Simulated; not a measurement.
CaBr2:
Space group Pnnm (No. 58); a = 6.710 Å, b = 6.967 Å, c = 4.384 Å, α = 90.00°, β = 90.00°, γ = 90.00°

```
atom  site  symmetry       x       y       z
----  ----  --------  ------  ------  ------
Br      4g       ..m  0.2751  0.3294  0.0000
Ca      2a     ..2/m  0.0000  0.0000  0.0000
```

Relaxed at zero pressure with DFT-PBE with PAW potentials.

Q: The volume is lowered by 9 % and shape and atoms relax at that volume. What pressure results, and how do the axes share the change?

A: 2.3 GPa; a -4.3 %, b -2.1 %, c -2.9 %; the energy rises by 19 meV/atom.

Q: The gap sampled on the k-mesh is 4.55 eV before. And after?

A: 4.51 eV.

Q: Give the new structure.

A: 
Space group Pnnm (No. 58); a = 6.4225 Å, b = 6.8239 Å, c = 4.2554 Å, α = β = γ = 90.00°

```json
[
 {"atom": "Br", "site": "4g", "symmetry": "..m", "x": "0.2491", "y": "0.3492", "z": "0.0000"},
 {"atom": "Ca", "site": "2a", "symmetry": "..2/m", "x": "0.0000", "y": "0.0000", "z": "0.0000"}
]
```

The phase is kept; no other phase was compared at this pressure.

The workflow started from an entry of the Crystallography Open Database (COD). Whether it is the stable phase at ambient conditions was not checked. Symmetry was held in the PBE relaxation; its stability against distortions is not shown here. Scalar-relativistic: spin–orbit coupling is off unless named, which matters more the heavier the elements.

Potentials: the later of the program's two PAW sets.
